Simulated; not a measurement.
CuCl:
```cif
data_Cl4Cu4
_chemical_formula_sum 'Cu4 Cl4'
_space_group_name_H-M_alt 'F-43m'
_space_group_IT_number 216
_space_group_name_Hall 'F -4 2 3'
_cell_length_a 5.28995
_cell_length_b 5.28995
_cell_length_c 5.28995
_cell_angle_alpha 90.000
_cell_angle_beta 90.000
_cell_angle_gamma 90.000
loop_
_atom_site_label
_atom_site_type_symbol
_atom_site_symmetry_multiplicity
_atom_site_Wyckoff_symbol
_atom_site_fract_x
_atom_site_fract_y
_atom_site_fract_z
_atom_site_occupancy
Cu1 Cu 4 a 0.00000 0.00000 0.00000 1
Cl1 Cl 4 c 0.25000 0.25000 0.25000 1
```
(The calculation used a cell of 2 atoms; values per cell refer to that cell.)

This is the PBEsol-relaxed structure.

### Question
All from plane-wave PAW PBEsol, unless another level is named. Predict the electronic dielectric constant ε∞ (DFPT)?

### Answer
5.59.

### Question
And the Born charges (a third of the trace)?

### Answer
Cu +1.05, Cl -1.05 e.

### Question
And the largest static χ(2) component?

### Answer
250 pm/V.

Symmetry was held in the PBEsol relaxation. The run is not spin-polarised.

Potentials: the later of the program's two PAW sets.
